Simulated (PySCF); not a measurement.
A molecule has these computed properties:

- highest occupied level (PBE0/def2-TZVP, PySCF; gas phase, geometry B3LYP-D3(BJ)/def2-SVP): -10.04 eV
- highest occupied level (M06-2X/def2-TZVP, PySCF; gas phase, geometry B3LYP-D3(BJ)/def2-SVP): -11.67 eV
- orbital gap (M06-2X/def2-TZVP, PySCF; gas phase, geometry B3LYP-D3(BJ)/def2-SVP): 11.69 eV
- highest occupied level (PBE/def2-TZVP, PySCF; gas phase, geometry B3LYP-D3(BJ)/def2-SVP): -8.34 eV
- orbital gap (PBE0/def2-TZVP, PySCF; gas phase, geometry B3LYP-D3(BJ)/def2-SVP): 9.51 eV
- orbital gap (PBE/def2-TZVP, PySCF; gas phase, geometry B3LYP-D3(BJ)/def2-SVP): 6.97 eV

Q: To which candidate do these values belong?
A) C2H7F2NSi (SMILES N[SiH2]CC(F)F)
B) C4H9AlO (SMILES C=C[CH2][Al]([CH3])[OH])
C) H4Al2F4N2 (the NH2-bridged dimer Al2(μ-NH2)2F4; SMILES of its two units [NH2][Al]([F])[F].[NH2][Al]([F])[F])
D) C2H6F2Si2 (SMILES F/C=C(/[SiH3])[SiH2]F)

A: C, H4Al2F4N2 (the NH2-bridged dimer Al2(μ-NH2)2F4, D2h). The others differ: C2H6F2Si2 (SMILES F/C=C(/[SiH3])[SiH2]F) has orbital gap 4.87 eV (PBE/def2-TZVP, PySCF; gas phase, geometry TPSSh-D3(BJ)/def2-SVP) and highest occupied level -6.88 eV (PBE/def2-TZVP, PySCF; gas phase, geometry TPSSh-D3(BJ)/def2-SVP); C2H7F2NSi (SMILES N[SiH2]CC(F)F) has highest occupied level -5.97 eV (PBE/def2-TZVP, PySCF) and orbital gap 5.59 eV (PBE/def2-TZVP, PySCF); C4H9AlO (SMILES C=C[CH2][Al]([CH3])[OH]) has orbital gap 4.32 eV (PBE/def2-TZVP, PySCF; gas phase, geometry PBE0-D3(BJ)/def2-SVP) and highest occupied level -5.57 eV (PBE/def2-TZVP, PySCF; gas phase, geometry PBE0-D3(BJ)/def2-SVP).
